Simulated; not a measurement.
The elements of this relaxed trial crystal are hidden behind letters.

```
lattice vectors (Å)
   4.5923    0.0000    0.0000
   0.0000    4.5923    0.0000
   0.0000    0.0000    5.6287
fractional positions
X 0.0000 0.0000 0.0000
Z 0.0000 0.5000 0.5000
Z 0.5000 0.0000 0.5000
```

Theory: DFT PBE, scalar-relativistic, plane waves, PAW. Cutoff 420 eV, Γ-centred 10×10×8 mesh (3-atom cell), Gaussian smearing of 0.10 eV, no spin polarisation.

| Quantity | Value |
| --- | --- |
| Space group | P4/mmm (No. 123) |
| Conventional cell | a = 4.592 Å, c = 5.629 Å |
| Volume per atom | 39.57 Å³ |
| Density | 6.16 g/cm³ |
| Formation energy | −0.21 eV/atom |
| Gap on the 10×10×8 mesh of the 3-atom cell | 0 eV (a metal) |

Energies are uncorrected and count from the elements' standard states at the same level.

**Question.** X is an s-block element of period 4 and Z is a d-block element of period 6. Which elements are they?

**Answer.** X = K, Z = Hg, so the formula is KHg2. Density times volume gives a mean mass of 6.16 × 39.57/1.6605 = 146.8 u per atom, and this set has 146.8 u. Around K lie 8 Hg at 3.63 Å; Hg is surrounded by 4 Hg at 3.25 Å and 4 K at 3.63 Å. 

Spin–orbit coupling, which can matter for Hg, is left out. Symmetry constrained the relaxation, so the result can be a saddle point.

Wall-clock times with 3 atoms in the input, where recorded: PBE single point, 5 s; PBE cell relaxation (2 runs), 35 s to 2.9 min each. They ran on one thread of Arm Neoverse V1. Launch command: `dft run input.yaml --threads 1 --pin off --max-ram 2048MiB --backend cpu --events-out ev --progress --plain --runs-dir out`. Each time covers all that its run computed. The hosts were shared with other jobs. The program was a development build.
